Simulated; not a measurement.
Values for one crystal, relaxed and computed with an electronic-structure code at the r²SCAN level (PAW); other levels are named.

| Property | Result |
|---|---|
| Volume per atom | 20.70 Å³ |
| Electronic character | metallic (no gap) |
| Density of states at the Fermi level | 0.30 states/eV per atom (mean over ±0.08 eV) |
| Formation energy from the elements (no fitted shifts) | -0.50 eV/atom |

Question: Which of these materials gives this?
(A) YAl2Ge2, P-3m1 (Y on 1a, Al on 2d, Ge on 2d)
(B) EuGe2Ru2, I4/mmm (Eu on 2a, Ge on 4e, Ru on 4d)
(C) FeGe, nearly CsCl type
(D) YGe2, P4/mmm (Ge on 2f, Y on 1b)

Answer: A, YAl2Ge2, P-3m1 (Y on 1a, Al on 2d, Ge on 2d)

The first step of the workflow began from a Materials Project structure, measured or hypothetical; the Crystallography Open Database files this formula in space group No. 164, but the cells were not matched. Its standing as an ambient phase is unchecked. Symmetry was held in the r²SCAN relaxation; its stability against distortions is not shown here. The run is not spin-polarised. The references are the lowest solids computed at this level, not always the standard phases. Spin–orbit coupling is left out wherever it is not named.

Potentials: the later of the program's two PAW sets.
